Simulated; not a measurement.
MgAl₂O₄ (spinel, Fd-3m) under volume change, DFT-r²SCAN with PAW potentials, atoms relaxed at each volume in a fixed cubic cell.

| V (Å³/atom) | E − E(relaxed) (meV/atom) | P (GPa) | gap on the k-mesh (eV) |
|---|---|---|---|
| 8.585 | 56.1 | 22.88 | 7.19 |
| 8.868 | ___ | ___ | ___ |
| 9.151 | ___ | ___ | ___ |
| 9.434 | 0.0 | 0.01 | 6.20 |
| 9.717 | 5.0 | -5.58 | 5.91 |
| 10.000 | 19.3 | -10.39 | 5.63 |
| 10.283 | 41.3 | -14.53 | 5.37 |

Q: Some entries are withheld; supply them.

A: 
- 9.151, E − E(relaxed) (meV/atom): 5.6
- 9.151, P (GPa): 6.51
- 9.151, gap on the k-mesh (eV): 6.51
- 8.868, E − E(relaxed) (meV/atom): 23.6
- 8.868, P (GPa): 14.07
- 8.868, gap on the k-mesh (eV): 6.84

Q: What does a third-order Birch–Murnaghan fit give for V₀, B₀ and B′?

A: V₀ = 9.43 Å³/atom, B₀ = 201 GPa, B′ = 4.0.

Q: How does the gap respond to pressure near equilibrium?

A: dE_g/d ln V ≈ -10.0 eV, so dE_g/dP = −(dE_g/d ln V)/B₀ ≈ 50 meV/GPa (for the gap sampled on this mesh).

The cell was relaxed with r²SCAN under the symmetry of its start; of distortions, only those at the zone centre were tested.

Potentials: the later of the program's two PAW sets.
